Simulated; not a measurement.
CdS:
```
CELL_PARAMETERS angstrom
      0.00000     2.74738     2.74738
      2.74738     0.00000     2.74738
      2.74738     2.74738     0.00000
ATOMIC_POSITIONS crystal
  Cd 0.00000 0.00000 0.00000
  S  0.50000 0.50000 0.50000
```

Relaxed with PBE. Special points in fractions of this cell's reciprocal vectors: Γ (0.000, 0.000, 0.000); X (0.500, 0.000, 0.500); U (0.625, 0.250, 0.625); K (0.375, 0.375, 0.750); L (0.500, 0.500, 0.500); W (0.500, 0.250, 0.750).

Q: List the band energies nearest the valence-band maximum at these points for PBE (plane waves, PAW).

A: In eV from the valence-band maximum; about four levels below and three above (degenerate sets whole), none deeper than 8.9 eV; … stands for higher levels left out; points with the same levels are listed once.

```csv
k,below,above
Γ,-7.59 -7.59 -7.59 -7.59 -7.59 -0.73 -0.73 -0.73,0.86 …
X,-6.67 -4.14 -2.09 -2.09,0.26 6.04 9.74
U,-6.95 -3.56 -3.45 -1.36,2.11 6.57 8.57
L,-7.39 -7.39 -4.78 0.00 0.00,3.51 5.89 5.89
W,-6.85 -3.13 -3.13 -2.81,3.37 6.69 …
```

Space group Fm-3m (rock salt). This is a known high-pressure phase of the composition, computed here at zero pressure and temperature. The cell was relaxed with PBE under the symmetry of its start. At this level the phase is dynamically unstable (imaginary phonons). Spin–orbit coupling is left out wherever it is not named.

Potentials: the later of the program's two PAW sets.
